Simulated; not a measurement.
B:
```yaml
crystal:
  lattice:
    - [1.46314, -2.65321, 0.00000]
    - [1.46314, 2.65321, 0.00000]
    - [0.00000, 0.00000, 3.24759]
  atoms:
    - { symbol: B, position: [0.84386, 0.15614, 0.08991] }
    - { symbol: B, position: [0.65614, 0.34386, 0.58991] }
    - { symbol: B, position: [0.34386, 0.65614, 0.41009] }
    - { symbol: B, position: [0.15614, 0.84386, 0.91009] }
```

Relaxed with PBEsol. Special points in fractions of this cell's reciprocal vectors: Γ (0.000, 0.000, 0.000); Y (-0.500, 0.500, 0.000); C0 (-0.326, 0.674, 0.000); Σ0 (0.326, 0.326, 0.000); Z (0.000, 0.000, 0.500); A0 (0.326, 0.326, 0.500); E0 (-0.326, 0.674, 0.500); T (-0.500, 0.500, 0.500); S (0.000, 0.500, 0.000); R (0.000, 0.500, 0.500).

Q: List the band energies nearest the Fermi level at these points for PBEsol in a plane-wave PAW code.

A: In eV from the Fermi level; about four levels below and three above (degenerate sets whole), none deeper than 8.9 eV; points with the same levels are listed once.

```
k                     below                  above
--  -----------------------  ---------------------
Γ   -7.97 -5.90 -4.62 -3.54         0.54 0.91 2.53
Y   -5.39 -3.53 -1.75 -0.50         0.64 4.65 4.79
C0        -4.82 -4.51 -1.30         1.26 2.43 2.85
Z   -1.91 -1.91 -1.50 -1.50    0.90 0.90 6.45 6.45
A0              -7.60 -7.60    6.90 6.90 7.54 7.54
T               -3.89 -3.89    0.84 0.84 9.25 9.25
S   -5.68 -5.68 -4.61 -4.61    1.55 1.55 6.02 6.02
R               -4.34 -4.34  2.00 2.00 10.39 10.39
```

Space group Cmce. The start of the workflow was typed in or built on a structure type; neither database checked (COD, Materials Project) lists it. It is not the phase usual at ambient conditions (space group No. 166). The PBEsol relaxation kept the symmetry of its start; of distortions, only those at the zone centre were tested.

Potentials: the earlier of the program's two PAW sets. The files were generated under PBE; for other functionals the program regenerates the frozen cores, and for LDA and PBEsol the local potential too.
